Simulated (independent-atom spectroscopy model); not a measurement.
**Ion backscattering of Pr₃Pt₂**

Material: Pr₃Pt₂, density 9.937 g/cm³ (from a DFT-relaxed cell). Simulated ion backscattering from a thin film (Rutherford cross sections with L'Ecuyer screening, mean atomic weights, no energy loss or resonances); ideal resolution, and atoms about as light as the ion give no peak.

Conditions: 0.3 MeV ¹H ions, scattering angle 150°.

| energy (keV) | assignment | relative intensity | kinematic factor | cross section (b/sr) |
| --- | --- | --- | --- | --- |
| 292.1 | Pr | 87.4 | 0.9737 | 55.4 |
| 294.3 | Pt | 100.0 | 0.9809 | 95.1 |

Q: How do the shares of the listed intensity compare with the atomic fractions?

A: Pt: 53.4 % of the intensity, 40.0 % of the atoms; Pr: 46.6 % of the intensity, 60.0 % of the atoms. The Rutherford cross section grows roughly as Z².
